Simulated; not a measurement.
NbIr:
```cif
data_IrNb
_chemical_formula_sum 'Nb1 Ir1'
_space_group_name_H-M_alt 'P 1'
_space_group_IT_number 1
_cell_length_a 2.82303
_cell_length_b 2.82303
_cell_length_c 3.83720
_cell_angle_alpha 90.000
_cell_angle_beta 90.000
_cell_angle_gamma 90.000
loop_
_space_group_symop_operation_xyz
  'x, y, z'
loop_
_atom_site_label
_atom_site_type_symbol
_atom_site_fract_x
_atom_site_fract_y
_atom_site_fract_z
_atom_site_occupancy
Nb1 Nb 0.50000 0.50000 0.50000 1
Ir1 Ir 0.00000 0.00000 0.00000 1
```

Relaxed with LDA.

Decompose the optical modes at the zone centre into irreducible representations, and say which are infrared and Raman allowed.

Point group 4/mmm: Γ_opt = A2u + Eu. Infrared: A2u, Eu. Raman: none.

Assign frequencies (DFPT, LDA (plane waves, PAW)).

Eu 152, A2u 212 cm⁻¹.

Space group P4/mmm (L1₀ or tetragonal B2). The workflow started from a Materials Project entry (that database holds measured and hypothetical structures alike); the Crystallography Open Database files this formula in space group No. 123, but the cells were not matched. Its standing as an ambient phase is unchecked. The LDA relaxation kept the symmetry of its start; of distortions, only those at the zone centre were tested. No spin polarisation was allowed. As this level gives no gap, phonon frequencies hold no LO–TO term and depend on the k-mesh and smearing (Fermi–Dirac, 0.1 eV here). Scalar-relativistic: spin–orbit coupling is off unless named, which matters more the heavier the elements.

Potentials: the later of the program's two PAW sets.
